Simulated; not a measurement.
NbP:
```
CELL_PARAMETERS angstrom
     -1.65178     1.65178     5.61467
      1.65178    -1.65178     5.61467
      1.65178     1.65178    -5.61467
ATOMIC_POSITIONS crystal
  Nb 0.00021 0.00021 0.00000
  Nb 0.75021 0.25021 0.50000
  P  0.58242 0.58242 0.00000
  P  0.33242 0.83242 0.50000
```

Relaxed with LDA.

Q: Decompose the optical modes at the zone centre into irreducible representations, and say which are infrared and Raman allowed.

A: Point group 4mm: Γ_opt = A1 + 2B1 + 3E. Infrared: A1, E. Raman: A1, B1, E.

Q: Assign frequencies (DFPT, DFT-LDA with PAW potentials).

A: E 190, B1 260, E 337, A1 380, E 381, B1 395 cm⁻¹.

Subscripts of B labels follow the axes of the standard setting.

Space group I4_1md. The cell was relaxed with LDA under the symmetry of its start. The run is not spin-polarised. A small band overlap can be real or an error of a semilocal functional. As this level gives no gap, phonon frequencies hold no LO–TO term and depend on the k-mesh and smearing (Fermi–Dirac, 0.1 eV here).

Potentials: the earlier of the program's two PAW sets. The files were generated under PBE; for other functionals the program regenerates the frozen cores, and for LDA and PBEsol the local potential too.
